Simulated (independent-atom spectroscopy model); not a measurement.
Calculated thin-foil intensities (RBEB ionisation, xraylib yields and rates) for an ideal detector. Only a fixed set of main lines is modelled (Kα, Kβ; from Sc Lℓ, Lη, Lα, Lβ1-4,6,15, Lγ1-3; from Gd Mα and Mβ, which are rough), and Siegbahn partners within 80 eV are merged at their weighted mean. Lines under 0.5 % are left out. Conditions: 300 keV beam, spectrum up to 10 keV.

Problem. Which composition gives this spectrum?

```
energy (keV)  relative intensity
       0.811                 6.1
       0.831                 1.4
       0.929                98.8
       0.949                25.4
       1.023                 5.0
       1.239                15.2
       1.272                 5.9
       2.634                0.97
       2.984                26.0
       3.151                 9.9
       3.223                 2.4
       3.348                 2.4
       3.520                0.93
       5.546                 1.0
       6.269                25.0
       6.940                 2.2
       6.977                11.1
       7.097                 3.1
       7.367                 4.2
       8.041               100.0
       8.105                 1.9
       8.413                 1.3
       8.905                13.4
```

In this model the signal per atom, relative to the largest, is 0.961 for the peak at 8.041, 0.961 for the peak at 6.269, 1.00 for the peak at 2.984.

A. TbCu₄Ag
B. Tb₂Cu₃Ag₂
C. Tb₂Cu₃Ag₃
D. Tb₂CuAg

Solution. A. Assignments: 0.811 Cu Lℓ, 0.831 Cu Lη, 0.929 Cu Lα1,2, 0.949 Cu Lβ1, 1.023 Cu Lβ3,4, 1.239 Tb Mα1,2, 1.272 Tb Mβ, 2.634 Ag Lℓ, 2.984 Ag Lα1,2, 3.151 Ag Lβ1, 3.223 Ag Lβ3,4, 3.348 Ag Lβ2,15, 3.520 Ag Lγ1, 5.546 Tb Lℓ, 6.269 Tb Lα1,2, 6.940 Tb Lβ4, 6.977 Tb Lβ1, 7.097 Tb Lβ3, 7.367 Tb Lβ2,15, 8.041 Cu Kα1,2, 8.105 Tb Lγ1, 8.413 Tb Lγ2,3, 8.905 Cu Kβ1,3. Intensity over signal per atom gives Cu 100.0/0.961 ≈ 100, Tb 25.0/0.961 ≈ 26, Ag 26.0/1.00 ≈ 26, in the ratio 4 : 1 : 1.
